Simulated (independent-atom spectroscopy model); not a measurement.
## Data sheet for BN from an independent-atom model

Density 2.1 g/cm³ (nominal value); formula mass 24.8 g/mol; mass fractions B 43.6 %, N 56.4 %.

**Photoelectron survey.** Simulated survey. Each area is atoms × Dirac-Hartree-Slater cross section × dipole angular factor (unpolarised light) × TPP-2M mean free path, with flat transmission and tabulated elemental binding energies, so there are no chemical shifts. The TPP-2M gap parameter is 6 eV. At this photon energy non-dipole terms are ignored and TPP-2M is extrapolated. Listed are full shells bound by more than 14 eV, with kinetic energy above 150 eV and area above 1 % of the strongest (a doublet is listed only if both partners pass the cuts on binding and kinetic energy, and then whole if its stronger partner passes 1 %); Auger lines and the 2s levels of N, O and F are left out, and shallow levels are bands in real solids.

Conditions: photon energy 9251.7 eV, 45° between source and analyser.

```tsv
binding energy (eV)	assignment	relative intensity
188.0	B 1s	22.6
401.6	N 1s	100.0
```

**Electron mean free paths.** Calculated: TPP-2M for λ, Dirac partial waves of free atoms for elastic scattering, and the effective attenuation length L = λ(1 − 0.738 ω), ω being the single-scattering albedo. The TPP-2M gap parameter is 6 eV. Both formulas are extrapolated above 2 keV.

TPP-2M valence count per formula unit: 8; free-electron plasmon energy 23.7 eV.

```csv
energy (eV),inelastic λ (nm),elastic (nm),transport (nm),albedo,attenuation length (nm)
300,1.23,0.712,3.62,0.253,0.999
451,1.61,0.968,6.82,0.191,1.38
700,2.20,1.37,13.8,0.137,1.98
1000,2.88,1.86,25.0,0.103,2.66
1100,3.10,2.02,29.5,0.095,2.88
1400,3.75,2.50,44.5,0.078,3.53
2000,4.99,3.45,82.6,0.057,4.78
3000,6.95,5.04,169,0.039,6.75
```

**Core-loss edges.** Calculated core-loss signals from Born partial cross sections, each subshell integrated from its own tabulated edge; fine structure, white lines and giant resonances are missing. Listed are K, p, d and f edges from 35 to 3200 eV; where a pair is split by more than 0.35 of the window only the lower edge is given, and overlap of windows is ignored.

Conditions: 200 keV beam, collection semi-angle 20 mrad, window 100 eV.

```
edge (eV)  assignment  relative intensity  cross section (b)
      188         B K               100.0              12500
      402         N K                25.1               3130
```
